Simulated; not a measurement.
**Sb2Pt: field gradients at two levels of theory**

Cell: an entry of the Crystallography Open Database (COD) whose atoms were relaxed with PBE, the cell held.

Space group Pa-3 (No. 205); a = 6.4400 Å.

| site | Wyckoff | site symmetry | x | y | z |
| --- | --- | --- | --- | --- | --- |
| Sb | 8c | .3. | 0.3745 | 0.3745 | 0.3745 |
| Pt | 4a | .-3. | 0.0000 | 0.0000 | 0.0000 |

One atom of each set is listed.

First run. All values are calculated (DFT, PBE, plane waves and PAW, scalar-relativistic, 420 eV cutoff, Γ-centred 5×5×5 k-points, Fermi–Dirac smearing 0.05 eV), not measured.

| site | V_zz (10²¹ V/m²) | η |
| --- | --- | --- |
| Sb | 6.57 | 0.00 |
| Pt | -6.99 | 0.00 |

Second run. The same atoms and settings, except that the functional is r2SCAN and the cutoff is 500 eV.

Problem. What does the second run give?

Solution. 

```
site   V_zz     η  change of V_zz
  Sb   6.64  0.00           +0.07
  Pt  -7.33  0.00           -0.34
```

The largest change of V_zz is on Pt, from -6.99 to -7.33. In per cent, |V_zz| changes by +1 on Sb, +5 on Pt (all sites that start above 2).

The run finds no gap above 0.1 eV (a metal, or nearly one), so the gradients can move by 10 % or more with the k-mesh. Spin–orbit coupling is left out, which by the program's warning shifts gradients at and beside heavy atoms such as Pt by some per cent, and by up to a factor of two.
For the first run: At this cell the PBE pressure is 6 GPa, so with PBE the cell would grow if it were relaxed. With these PAW files V_zz is typically within 2 to 3 % of all-electron values, but misses above 10 % occur on Sb.
For the second run: With these PAW files V_zz is typically within 2 to 3 % of all-electron values, but misses above 10 % occur on Pt, Sb.

Of two timed runs behind this (inputs of 12 atoms), the shorter took 1.9 min of wall time and the longer 2 min, on one thread of Arm Neoverse N1. Launch command: `dft run input.yaml --threads 1 --pin off --max-ram 3072MiB --backend cpu --events-out ev --progress --plain --runs-dir out`. The hosts were shared, and the program was a development build.
